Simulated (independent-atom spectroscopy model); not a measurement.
Simulated: specular X-ray reflectivity by Parratt recursion with Névot-Croce roughness and Henke factors; no beam divergence or background; θ is the grazing angle of incidence, not 2θ. Photon energy 8047.8 eV (λ = 1.5406 Å).

Question: A film of Bi₂Se₃ lies on MgO (density 3.58 g/cm³, roughness 0.15 nm). What thickness, density and surface roughness give this curve?

(θ (°), log₁₀ R): (0.090, -0.02), (0.130, -0.03), (0.170, -0.05), (0.210, -0.06), (0.250, -0.09), (0.290, -0.15), (0.330, -0.38), (0.370, -1.06), (0.410, -1.09), (0.450, -1.63), (0.490, -1.71), (0.530, -1.70), (0.570, -2.13), (0.610, -2.31), (0.650, -2.14), (0.690, -2.35), (0.730, -2.79), (0.770, -2.64), (0.810, -2.56), (0.850, -2.86), (0.890, -3.18), (0.930, -2.93), (0.970, -2.92), (1.010, -3.26), (1.050, -3.48), (1.090, -3.21), (1.130, -3.22), (1.170, -3.59), (1.210, -3.74), (1.250, -3.45), (1.290, -3.49), (1.330, -3.87), (1.370, -3.98), (1.410, -3.68), (1.450, -3.72), (1.490, -4.12), (1.530, -4.20), (1.570, -3.90), (1.610, -3.93), (1.650, -4.33), (1.690, -4.41), (1.730, -4.10), (1.770, -4.13), (1.810, -4.52), (1.850, -4.62), (1.890, -4.28), (1.930, -4.30), (1.970, -4.70), (2.010, -4.82), (2.050, -4.47)

Answer: The curve was made with thickness 27 nm, density 6.33 g/cm³ and roughness 0.26 nm. In a fit the fringe spacing fixes the thickness, the fringe contrast, and the critical angle where the film's is the higher one, the density, and the decay at high angle the roughness. Three successive clear minima on this grid, from 1.69° to 2.01°, give λ/(2Δsin θ) ≈ 28 nm without a refraction correction.
